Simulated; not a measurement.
Here is the system:

TiSi:
```cif
data_Si4Ti4
_chemical_formula_sum 'Ti4 Si4'
_space_group_name_H-M_alt 'Pnma'
_space_group_IT_number 62
_space_group_name_Hall '-P 2ac 2n'
_cell_length_a 6.53316
_cell_length_b 3.64838
_cell_length_c 5.00872
_cell_angle_alpha 90.000
_cell_angle_beta 90.000
_cell_angle_gamma 90.000
loop_
_atom_site_label
_atom_site_type_symbol
_atom_site_symmetry_multiplicity
_atom_site_Wyckoff_symbol
_atom_site_fract_x
_atom_site_fract_y
_atom_site_fract_z
_atom_site_occupancy
Ti1 Ti 4 c 0.17605 0.25000 0.12879 1
Si1 Si 4 c 0.04424 0.25000 0.64591 1
```

This is the PBE-relaxed structure.

Problem. All from plane-wave PAW PBE, unless another level is named. Estimate the electronic character.

Solution. metallic (no gap).

Problem. And the density of states at the Fermi level?

Solution. 0.24 states/eV per atom (mean over ±0.08 eV).

Problem. Give the formation energy from the elements (no fitted shifts).

Solution. -0.77 eV/atom.

The first step of the workflow began from a Materials Project structure, measured or hypothetical; the Crystallography Open Database copy checked does not list it. COD files the formula under space group No. 25, so this cell is another polymorph or a model. Whether it is the stable phase at ambient conditions was not checked. The cell was relaxed with PBE under the symmetry of its start; whether a distortion lowers the energy is not shown. No spin polarisation was allowed. The references are the lowest solids computed at this level, not always the standard phases.

Potentials: the later of the program's two PAW sets.
